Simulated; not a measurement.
SiGeC₂:
```xyz
4
Lattice="3.1560 0.0000 0.0000 0.0000 3.1560 0.0000 0.0000 0.0000 4.4531" Properties=species:S:1:pos:R:3 pbc="T T T"
Si     0.0000     0.0000     0.0000
C      1.5780     0.0000     1.0525
Ge     1.5780     1.5780     2.2266
C      0.0000     1.5780     3.4006
```

Relaxed with PBEsol. Independent-particle spectrum: no excitons, no local fields, no scissors shift; 0.1 eV broadening; ε₁ of the summed bands alone.

Task: Tabulate the dielectric function from PBEsol in a plane-wave PAW code.

Result: 

| E (eV) | ε₁ xx | ε₂ xx | ε₁ zz | ε₂ zz |
|---|---|---|---|---|
| 0.0 | 7.78 | 0.00 | 7.87 | 0.00 |
| 0.3 | 7.79 | 0.00 | 7.88 | 0.00 |
| 0.6 | 7.83 | 0.00 | 7.92 | 0.00 |
| 0.9 | 7.91 | 0.00 | 8.00 | 0.00 |
| 1.2 | 8.02 | 0.00 | 8.11 | 0.00 |
| 1.5 | 8.18 | 0.00 | 8.25 | 0.00 |
| 1.8 | 8.42 | 0.03 | 8.45 | 0.01 |
| 2.1 | 8.66 | 0.14 | 8.72 | 0.05 |
| 2.4 | 8.84 | 0.29 | 8.96 | 0.16 |
| 2.7 | 9.03 | 0.33 | 9.21 | 0.20 |
| 3.0 | 9.33 | 0.32 | 9.57 | 0.20 |
| 3.3 | 9.76 | 0.29 | 10.04 | 0.20 |
| 3.6 | 10.36 | 0.29 | 10.66 | 0.19 |
| 3.9 | 11.11 | 0.32 | 11.52 | 0.20 |
| 4.2 | 12.15 | 0.34 | 12.66 | 0.24 |
| 4.5 | 13.72 | 0.37 | 14.41 | 0.28 |
| 4.8 | 16.66 | 0.98 | 17.93 | 0.87 |
| 5.1 | 20.19 | 3.56 | 21.68 | 4.60 |
| 5.4 | 23.32 | 11.09 | 24.82 | 12.17 |
| 5.7 | 20.04 | 17.02 | 20.88 | 20.27 |
| 6.0 | 15.13 | 24.52 | 12.45 | 27.25 |
| 6.3 | 5.94 | 24.99 | 4.06 | 25.45 |
| 6.6 | -1.53 | 22.64 | -2.39 | 23.00 |
| 6.9 | -4.44 | 15.74 | -5.70 | 16.37 |
| 7.2 | -2.61 | 11.67 | -4.01 | 11.56 |
| 7.5 | -1.06 | 11.44 | -2.88 | 10.86 |
| 7.8 | -1.46 | 12.48 | -1.45 | 10.56 |
| 8.1 | -3.34 | 11.89 | -3.76 | 11.08 |
| 8.4 | -4.42 | 11.04 | -4.39 | 10.07 |
| 8.7 | -5.29 | 9.01 | -4.89 | 8.66 |
| 9.0 | -5.11 | 7.65 | -5.07 | 7.23 |
| 9.3 | -4.89 | 6.72 | -4.80 | 6.32 |
| 9.6 | -5.02 | 5.90 | -4.80 | 5.46 |
| 9.9 | -4.62 | 4.92 | -4.33 | 4.56 |
| 10.2 | -4.55 | 4.40 | -4.01 | 4.27 |
| 10.5 | -4.29 | 3.68 | -3.97 | 3.81 |
| 10.8 | -3.82 | 3.09 | -3.66 | 3.20 |
| 11.1 | -3.40 | 2.86 | -3.34 | 2.97 |
| 11.4 | -3.26 | 2.53 | -3.23 | 2.64 |
| 11.7 | -2.87 | 2.35 | -2.86 | 2.33 |
| 12.0 | -2.76 | 2.13 | -2.74 | 2.15 |

Task: From ε at 3.7 eV (xx: 10.59 + 0.31i), find n, k, the normal reflectivity and the absorption coefficient.

Result: n = 3.25, k = 0.048, R = 28 %, α = 2kE/ħc = 18000 cm⁻¹.

With all bands, ε∞ without local fields is 7.86 (xx = yy), 7.95 (zz). DFPT, with local fields, gives 7.58 (xx = yy), 7.63 (zz).

Space group P-4m2. The start of the workflow was typed in or built on a structure type; neither database checked (COD, Materials Project) lists it. Whether it is the stable phase at ambient conditions was not checked. Symmetry was held in the PBEsol relaxation; of distortions, only those at the zone centre were tested. Spin–orbit coupling is left out wherever it is not named.

Potentials: the earlier of the program's two PAW sets. The files were generated under PBE; for other functionals the program regenerates the frozen cores, and for LDA and PBEsol the local potential too.
